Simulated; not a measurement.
The start is a randomly generated symmetric cell of BaF2 (space group No. 35). The cell and all atomic positions are relaxed at zero pressure with PBEsol (plane waves to 420 eV, PAW, scalar-relativistic). The first steps use a coarse 7×7×6 k-mesh.

Initial structure:
```
CELL_PARAMETERS angstrom
      1.95406    -3.55932     0.00000
      1.95406     3.55932     0.00000
      0.00000     0.00000     4.10465
ATOMIC_POSITIONS crystal
  Ba 0.50000 0.50000 0.86285
  F  0.50000 0.50000 0.48036
  F  0.00000 0.00000 0.16009
```

| Property | Result |
|---|---|
| Outcome | The space group goes from Cmm2 (No. 35) to P4/mmm (No. 123), with 3 atoms in the primitive cell |
| Energy released | about 2.8 eV/atom |
| Volume change | +24.1 %, from 19.03 to 23.61 Å³/atom |
| Shortest distances (start → end) | The closest pairs of elements (up to four, under 3.6 Å), start → end: Ba–F 1.57 → 2.42 Å; F–F 2.36 → 3.63 Å |
| Band gap at the end | 4.68 eV, direct within 0.03 eV (at Γ) (no spin-orbit coupling) |
| Optimiser moves | 19 |

Relaxed structure:

```cif
data_BaF2
_chemical_formula_sum 'Ba1 F2'
_space_group_name_H-M_alt 'P4/mmm'
_space_group_IT_number 123
_space_group_name_Hall '-P 4 2'
_cell_length_a 3.82493
_cell_length_b 3.82493
_cell_length_c 4.84234
_cell_angle_alpha 90.000
_cell_angle_beta 90.000
_cell_angle_gamma 90.000
loop_
_atom_site_label
_atom_site_type_symbol
_atom_site_symmetry_multiplicity
_atom_site_Wyckoff_symbol
_atom_site_fract_x
_atom_site_fract_y
_atom_site_fract_z
_atom_site_occupancy
Ba1 Ba 1 d 0.50000 0.50000 0.50000 1
F1 F 1 c 0.50000 0.50000 0.00000 1
F2 F 1 b 0.00000 0.00000 0.50000 1
```

Final values are on a 9×9×7 k-mesh of the relaxed cell. The start holds a very short contact (F–Ba 1.57 Å). No spin polarisation in the result.

The run could not lose the symmetry of its start: the end is stationary, and may be a saddle point rather than a minimum.

The relaxed structure here is a generated cell of BaF2: the first start was made by a random draw of sites in a space group, and the end was not matched to a known phase here, so it may be hypothetical. Known forms of BaF2 include space group No. 225.
